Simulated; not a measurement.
YN (rock salt)

```
CELL_PARAMETERS angstrom
      0.00000     4.90605     4.90605
      2.45302     0.00000     2.45302
      2.45302     2.45302     0.00000
ATOMIC_POSITIONS crystal
  N  0.00000 0.00000 0.00000
  N  0.50000 0.00000 0.00000
  Y  0.25000 0.50000 0.50000
  Y  0.75000 0.50000 0.50000
```

In this cell atom 1 (N, nearest neighbour Y at 2.453 Å; its periodic images, 3.5 Å or more away, move with it) is moved by s along Cartesian [111], unit vector (0.577, 0.577, 0.577); all other atoms and the cell stay fixed.

These are PBE (plane waves to 420 eV, PAW, scalar-relativistic) values and carry that method's errors. k mesh 9×9×9 (Γ-centred), Fermi-Dirac smearing 0.05 eV. Energies are smeared free energies. The PAW data are the program's earlier set. YN is run without spin polarisation. YN was relaxed with its symmetry unable to fall. ΔE is measured from the undisplaced structure.

```csv
s (Å),ΔE (meV/cell)
-0.490,withheld
-0.392,372
-0.294,206
-0.196,90
-0.098,22
0.000,0
0.098,22
0.196,90
0.294,206
0.392,372
0.490,withheld
```

Problem. Fit an even polynomial form (powers 2, 4) to the given rows and predict ΔE at s = -0.490.

Solution. Least squares on the 9 given rows: ΔE = (2326)·s² + (619.4)·s⁴, in meV/cell with s in Å; root-mean-square residual 0.3 meV/cell. At -0.490 the fit gives 594 meV/cell; the calculation gives 588 meV/cell, so the extrapolation is off by 6 (+1.0 %). The quadratic term alone would give 558 meV/cell.

(For displaced atoms, the force is minus the slope of the energy, and its curvature is a force constant, which sets phonon frequencies.)
